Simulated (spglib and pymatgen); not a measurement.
## InBi in P4/nmm

Space group P4/nmm, origin choice 1 (No. 129); a = b = 4.9108 Å, c = 5.2223 Å, α = β = γ = 90.00°

```
atom  site  symmetry       x       y       z
----  ----  --------  ------  ------  ------
In      2a      -4m2  0.0000  0.0000  0.0000
Bi      2c       4mm  0.5000  0.0000  0.3600
```

### Question
Describe the stacking of atomic layers parallel to (100) and the surface mesh of an ideal cut.

### Answer
Surface mesh 4.911 Å × 5.222 Å, angle 90.0°, area 25.65 Å². The stacking repeats (up to a lateral shift) every 4.911 Å. Layers (atoms within 0.1 Å grouped), per mesh:

```json
[
 {"layer": "1", "height (Å)": "0.00", "atoms": "Bi In", "gap to next (Å)": "2.46"},
 {"layer": "2", "height (Å)": "2.46", "atoms": "Bi In", "gap to next (Å)": "2.46"}
]
```

Coordinates from mp-23313 of the Materials Project (computed, not measured). Analysis: spglib and pymatgen, 0.01 Å.
